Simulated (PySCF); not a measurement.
# What different calculations give for C4H6BFO (SMILES FB1CC=CCO1)

**Molecular properties.** Dipole moment: 2.67 D (CAM-B3LYP/def2-TZVP, PySCF) [1]. Dipole moment: 2.44 D (PBE/def2-TZVP, PySCF) [1]. Highest occupied level: -8.68 eV (CAM-B3LYP/def2-TZVP, PySCF) [1]. Highest occupied level: -6.19 eV (PBE/def2-TZVP, PySCF) [1]. Mean static polarisability: 59.6 bohr³ (CAM-B3LYP/def2-TZVP, PySCF) [1]. Mean static polarisability: 62.2 bohr³ (PBE/def2-TZVP, PySCF) [1]. Orbital gap: 10.00 eV (CAM-B3LYP/def2-TZVP, PySCF) [1]. Orbital gap: 5.33 eV (PBE/def2-TZVP, PySCF) [1].

[1] gas phase, geometry B3LYP-D3(BJ)/def2-SVP.

Read each number with its level of theory.
